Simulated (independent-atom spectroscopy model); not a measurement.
**X-ray reflectivity of WO₃ / Be / Sn / Ga₂O₃ / Si**

Calculated: specular X-ray reflectivity by Parratt recursion with Névot-Croce roughness and Henke factors; no beam divergence or background; θ is the grazing angle of incidence, not 2θ. Photon energy 10000 eV; layers from the top.

| layer | density (g/cm³) | thickness (nm) | roughness of its top (nm) |
| --- | --- | --- | --- |
| WO₃ | 7.16 | 5.89 | 0.64 |
| Be | 1.65 | 10.7 | 0.99 |
| Sn | 6.24 | 36.9 | 0.74 |
| Ga₂O₃ | 5.12 | 6.16 | 0.14 |
| Si | 2.33 | substrate | 0.9 |

```
θ (°)  log₁₀ R
 0.06    -0.01
 0.07    -0.01
 0.08    -0.01
 0.09    -0.02
  0.1    -0.02
 0.11    -0.02
 0.12    -0.02
 0.13    -0.03
 0.14    -0.03
 0.15    -0.04
 0.16    -0.04
 0.17    -0.05
 0.18    -0.06
 0.19    -0.08
  0.2    -0.14
 0.21    -0.32
 0.22    -0.83
 0.23    -0.24
 0.24    -0.12
 0.25    -0.11
 0.26    -0.12
 0.27    -0.17
 0.28    -0.26
 0.29    -0.32
  0.3    -0.42
 0.31    -0.56
 0.32    -0.68
 0.33    -0.80
 0.34    -1.00
 0.35    -1.21
 0.36    -1.34
 0.37    -1.49
 0.38    -1.65
 0.39    -1.58
  0.4    -1.44
 0.41    -1.41
 0.42    -1.46
 0.43    -1.47
 0.44    -1.38
 0.45    -1.30
 0.46    -1.32
 0.47    -1.44
 0.48    -1.59
 0.49    -1.65
  0.5    -1.61
 0.51    -1.61
 0.52    -1.73
 0.53    -2.00
 0.54    -2.40
 0.55    -2.65
 0.56    -2.58
 0.57    -2.61
 0.58    -2.91
 0.59    -3.58
  0.6    -3.35
 0.61    -2.92
 0.62    -2.84
 0.63    -3.02
 0.64    -3.30
 0.65    -3.08
```

The reflectivity stays below one half from 0.29° on. Away from its ends the grid shows 7 minima deeper than 0.02 in log₁₀ R, and log₁₀ R is -3.1 at 0.65°.
